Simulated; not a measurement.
**Structure search for NdScSb2**

Method: DFT PBE, scalar-relativistic, plane waves, PAW, and for the lanthanide a 4f-in-core norm-conserving potential. All cells share a 660 eV cutoff and Γ-centred k meshes spaced at most about 0.3 Å⁻¹ (about 0.25 or finer for metals, 2π included). No spin polarisation.

Energies over the elements count from the elements' standard structures at the same level, with no fitted energy shifts.

All energies are static (0 K, no zero-point motion). Larger cells and other orderings weren't all tried, so the list isn't exhaustive. The k mesh leaves some 4 meV/atom of noise in the energy of each metallic cell. Spin–orbit coupling, which can matter for Sb, is left out.

Invented guesses were relaxed alike, and ends that match in structure were merged. ΔE counts from the first row. Coordination counts Sb atoms around Nd and Sc (those within 1.25 times the shortest such distance or 1.15 times the sum of covalent radii, 1.27 where that leaves under three; the shortest distance is added where it exceeds 1.18 times the sum of covalent radii). The ends were matched against large subsets of the Crystallography Open Database and the Materials Project, so a missing match doesn't prove that a structure is unreported.

```tsv
#	reached from	type and space group	atoms	Å³/atom	coordination	ΔE (meV/atom)	gap on mesh (eV)	in databases
1	TiMoP2 type (P-3m1)	P-3m1 (No. 164)	4	29.8	Nd 6, Sc 6	0	0.00	no match
2	CaCeN2 type (P4/mmm)	P4/mmm (No. 123)	4	29.4	Nd 6, Sc 6	2	0.00	no match
3	random cell	P4/mmm (No. 123)	4	26.2	Nd 8, Sc 8	219	0.00	no match
4	TaPbSe2 type (P-6m2)	P-6m2 (No. 187)	4	29.2	Nd 6, Sc 2	786	0.00	no match
5	random cell	P6/mmm (No. 191)	4	39.2	Nd 6, Sc 12 from 4.3 Å	1532	0.00	no match
```

The first two are tied within the noise. The first: Space group P-3m1 (No. 164), trigonal, a = 4.315 Å, c = 7.389 Å. Nd is surrounded by 6 Sb at 3.21 Å and 2 Sc at 3.69 Å; Sc has 6 Sb at 3.00 Å and 2 Nd at 3.69 Å; Sb is surrounded by 3 Sc at 3.00 Å and 3 Nd at 3.21 Å. Its energy over the elements is −1.00 eV/atom. It lies below the elements, which doesn't yet make it stable against other compounds or structures. An observed structure of this formula, if there is one, may be missing.

```
Nd Sc Sb
1.0
     4.31492    0.00000    0.00000
    -2.15746    3.73683    0.00000
     0.00000    0.00000    7.38869
Nd Sc Sb
1 1 2
Direct
  0.00000 0.00000 0.00000
  0.00000 0.00000 0.50000
  0.33333 0.66667 0.27356
  0.66667 0.33333 0.72644
```

The second: Space group P4/mmm (No. 123), tetragonal, a = 4.365 Å, c = 6.168 Å. Around Nd lie 6 Sb at 3.08–3.09 Å; Sc is surrounded by 6 Sb at 3.08–3.09 Å; Sb on its first site has 2 Nd at 3.08 Å and 4 Sc at 3.09 Å; Sb on its second site is surrounded by 2 Sc at 3.08 Å and 4 Nd at 3.09 Å. Counting Sb atoms around Nd and Sc, the first and the second both have Nd 6, Sc 6. Cells relaxed within their symmetry can be saddle points.

```cif
data_structure
_symmetry_space_group_name_H-M 'P4/mmm'
_symmetry_Int_Tables_number 123
_cell_length_a 4.3654
_cell_length_b 4.3654
_cell_length_c 6.1678
_cell_angle_alpha 90.000
_cell_angle_beta 90.000
_cell_angle_gamma 90.000
_cell_volume 117.54
loop_
_atom_site_label
_atom_site_type_symbol
_atom_site_symmetry_multiplicity
_atom_site_Wyckoff_symbol
_atom_site_fract_x
_atom_site_fract_y
_atom_site_fract_z
_atom_site_occupancy
Nd1 Nd 1 a 0.00000 0.00000 0.00000 1
Sc1 Sc 1 d 0.50000 0.50000 0.50000 1
Sb1 Sb 1 b 0.00000 0.00000 0.50000 1
Sb2 Sb 1 c 0.50000 0.50000 0.00000 1
```

Some candidate types were left out of the draw beforehand, so a known form may be missing.

The lanthanide is trivalent by construction, without f bands, f moments or other valences. The reference runs of the other elements, and any phases without the lanthanide, used 420 eV, which shifts energies against them by under 10 meV/atom. The lanthanide's reference is the lowest of its hcp, dhcp and fcc cells.
